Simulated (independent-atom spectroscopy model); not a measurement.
Simulated: specular X-ray reflectivity by Parratt recursion with Névot-Croce roughness and Henke factors; no beam divergence or background; θ is the grazing angle of incidence, not 2θ. Photon energy 8047.8 eV (λ = 1.5406 Å).

Problem. A film of MoS₂ lies on GaAs (density 5.32 g/cm³, roughness 0.54 nm). What thickness, density and surface roughness give this curve?

```tsv
θ (°)	log₁₀ R
0.07	-0.01
0.09	-0.01
0.11	-0.02
0.13	-0.02
0.15	-0.03
0.17	-0.03
0.19	-0.04
0.21	-0.04
0.23	-0.05
0.25	-0.07
0.27	-0.09
0.29	-0.17
0.31	-0.47
0.33	-0.87
0.35	-0.98
0.37	-1.17
0.39	-1.40
0.41	-1.44
0.43	-1.54
0.45	-1.73
0.47	-1.84
0.49	-1.85
0.51	-1.93
0.53	-2.10
0.55	-2.19
0.57	-2.19
0.59	-2.23
0.61	-2.36
0.63	-2.48
0.65	-2.49
0.67	-2.49
0.69	-2.57
0.71	-2.70
0.73	-2.76
0.75	-2.75
0.77	-2.77
0.79	-2.87
0.81	-2.97
0.83	-2.99
0.85	-2.98
0.87	-3.01
0.89	-3.12
0.91	-3.20
0.93	-3.20
0.95	-3.19
0.97	-3.24
0.99	-3.34
1.01	-3.40
1.03	-3.39
1.05	-3.38
1.07	-3.43
1.09	-3.53
1.11	-3.58
1.13	-3.57
1.15	-3.56
1.17	-3.62
1.19	-3.71
1.21	-3.75
1.23	-3.73
1.25	-3.73
```

Solution. The curve was made with thickness 43.4 nm, density 4.53 g/cm³ and roughness 0.28 nm. In a fit the fringe spacing fixes the thickness, the fringe contrast the density (the film is lighter than the substrate, whose critical angle can dominate), and the decay at high angle the roughness. Three successive clear minima on this grid, from 1.01° to 1.21°, give λ/(2Δsin θ) ≈ 44 nm without a refraction correction.
